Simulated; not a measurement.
CuTeAs in space group Pnma (No. 62; Cu on 4c, Te on 4c, As on 4c), the unnamed program at the PBE level (PAW), all energies at zero smearing, with the estimated change up to a 700 eV cutoff added, with one set of potentials and settings (totals compare only within such a set). Cell of 12 atoms (4 Cu, 4 Te, 4 As): -73845.583 eV.

```
element              reference phase  E (eV/atom)
-------  ---------------------------  -----------
Cu        Fm-3m, 1 atoms in the cell   -6625.1757
Te       P3_221, 3 atoms in the cell   -6979.9590
As         R-3m, 2 atoms in the cell   -4856.1377
```

Formation energy per atom, worked out: (-73845.583 − 4×(-6625.1757) − 4×(-6979.9590) − 4×(-4856.1377))/12 = -0.041 eV/atom (-4 kJ per mol of atoms), at 0 K, without zero-point energy or fitted corrections.

The workflow started from a Materials Project entry (that database holds measured and hypothetical structures alike); the Crystallography Open Database copy checked does not list it. Its standing as an ambient phase is unchecked. Symmetry was held in the PBE relaxation; whether a distortion lowers the energy is not shown. The run is not spin-polarised. The references are the lowest solids computed at this level, not always the standard phases. Spin–orbit coupling is left out wherever it is not named.

Potentials: the later of the program's two PAW sets.
